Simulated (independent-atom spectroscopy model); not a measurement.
## X-ray reflectivity of ZnO / Al₂O₃ / MoS₂ / InSb / MgO

Calculated: specular X-ray reflectivity by Parratt recursion with Névot-Croce roughness and Henke factors; no beam divergence or background; θ is the grazing angle of incidence, not 2θ. Photon energy 17479.3 eV; layers from the top.

```
layer  density (g/cm³)  thickness (nm)  roughness of its top (nm)
  ZnO             5.18            4.25                       0.13
Al₂O₃             3.52            2.26                       0.61
 MoS₂             4.82            3.11                       0.75
 InSb             5.23            6.05                       0.39
  MgO             3.58       substrate                       0.88
```

(θ (°), log₁₀ R): (0.080, -0.02), (0.110, -0.03), (0.140, -0.32), (0.170, -1.21), (0.200, -1.64), (0.230, -1.58), (0.260, -1.80), (0.290, -2.07), (0.320, -2.19), (0.350, -2.32), (0.380, -2.60), (0.410, -2.99), (0.440, -3.26), (0.470, -3.38), (0.500, -3.56), (0.530, -3.70), (0.560, -3.64), (0.590, -3.58), (0.620, -3.62), (0.650, -3.71), (0.680, -3.77), (0.710, -3.82), (0.740, -3.92), (0.770, -4.05), (0.800, -4.16), (0.830, -4.23), (0.860, -4.30), (0.890, -4.38), (0.920, -4.46), (0.950, -4.53), (0.980, -4.59), (1.010, -4.65), (1.040, -4.70), (1.070, -4.73), (1.100, -4.77), (1.130, -4.81), (1.160, -4.85), (1.190, -4.90), (1.220, -4.95), (1.250, -5.00), (1.280, -5.05), (1.310, -5.10), (1.340, -5.15), (1.370, -5.21), (1.400, -5.25), (1.430, -5.30), (1.460, -5.34), (1.490, -5.38), (1.520, -5.41), (1.550, -5.45), (1.580, -5.49), (1.610, -5.53), (1.640, -5.57), (1.670, -5.61), (1.700, -5.65), (1.730, -5.68), (1.760, -5.72), (1.790, -5.76), (1.820, -5.80), (1.850, -5.83)

The reflectivity stays below one half from 0.14° on. Away from its ends the grid shows 2 minima deeper than 0.02 in log₁₀ R, and log₁₀ R is -5.8 at 1.85°.
